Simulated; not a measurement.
CaO in space group P6_3/mmc (No. 194; Ca on 2d, O on 2c) under volume change, r²SCAN (plane waves, PAW), shape and atoms relaxed at each volume.

| V (Å³/atom) | E − E(relaxed) (meV/atom) | P (GPa) | gap on the k-mesh (eV) |
|---|---|---|---|
| 14.894 | 45.6 | 10.78 | 4.00 |
| 15.385 | 19.2 | 6.60 | 3.87 |
| 15.876 | 4.5 | 3.04 | 3.75 |
| 16.368 | 0.0 | 0.00 | 3.63 |
| 16.859 | [?] | [?] | [?] |
| 17.350 | 15.6 | -4.82 | 3.41 |
| 17.841 | [?] | [?] | [?] |

Complete the blanks.


- 16.859, E − E(relaxed) (meV/atom): 4.1
- 16.859, P (GPa): -2.60
- 16.859, gap on the k-mesh (eV): 3.52
- 17.841, E − E(relaxed) (meV/atom): 33.3
- 17.841, P (GPa): -6.71
- 17.841, gap on the k-mesh (eV): 3.30

What does a third-order Birch–Murnaghan fit give for V₀, B₀ and B′?

V₀ = 16.37 Å³/atom, B₀ = 93.6 GPa, B′ = 4.2.

How does the gap respond to pressure near equilibrium?

dE_g/d ln V ≈ -3.9 eV, so dE_g/dP = −(dE_g/d ln V)/B₀ ≈ 41 meV/GPa (for the gap sampled on this mesh).

The first step of the workflow began from a Materials Project structure, measured or hypothetical; the Crystallography Open Database copy checked does not list it. It is not the phase usual at ambient conditions (space group No. 225). The cell was relaxed with r²SCAN under the symmetry of its start; of distortions, only those at the zone centre were tested.

Potentials: the later of the program's two PAW sets.
